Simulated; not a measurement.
The elements of this relaxed trial crystal are hidden behind letters.

```
lattice vectors (Å)
   2.6455    0.0000    0.0000
  -1.3228    2.2911    0.0000
   0.0000    0.0000    8.2105
fractional positions
X 0.3333 0.6667 0.0000
X 0.6667 0.3333 0.2366
X 0.6667 0.3333 0.7634
Z 0.3333 0.6667 0.5000
```

All numbers below come from DFT PBE, scalar-relativistic, plane waves, PAW. Cutoff 420 eV, Γ-centred 18×18×6 mesh (4-atom cell), Gaussian smearing of 0.10 eV, collinear spin.

```
Space group                                : P-6m2 (No. 187)
Conventional cell                          : a = 2.646 Å, c = 8.210 Å
Volume per atom                            : 12.44 Å³
Density                                    : 12.03 g/cm³
Energy over the elements                   : +0.21 eV/atom
Gap on the 18×18×6 mesh of the 4-atom cell : 0 eV (a metal)
Net moment per atom                        : 1.01 μB
```

Energies are uncorrected and count from the elements' standard states at the same level.

Question: X is a d-block element of period 4 and Z is a d-block element of period 6. Which elements are they?

Answer: X = Co, Z = W, so the formula is Co3W. Density times volume gives a mean mass of 12.03 × 12.44/1.6605 = 90.1 u per atom, and this set has 90.2 u. Around Co on a site of symmetry -6m2 lie 6 Co at 2.47 Å and 6 Co at 2.65 Å; Co on a site of symmetry 3m has 3 Co at 2.47 Å, 6 Co at 2.65 Å and 3 W at 2.65 Å; W has 6 W at 2.65 Å and 6 Co at 2.65 Å. 

These runs have no spin–orbit coupling, which can matter for W. Another magnetic order may lie lower. A structure relaxed within its symmetry needn't be a true minimum.

Wall times with 4 atoms in the input, where recorded: PBE single point, 8.3 s; PBE cell relaxation (2 runs), 31 s to 3.9 min each. They ran on 4 threads of Intel Xeon at 2.5 GHz (Skylake/Cascade Lake). Launch command: `dft run input.yaml --threads 4 --pin off --max-ram 8192MiB --backend cpu --events-out ev --progress --plain --runs-dir out`. Each time covers all that its run computed. The hosts were shared with other jobs. The program was a development build.
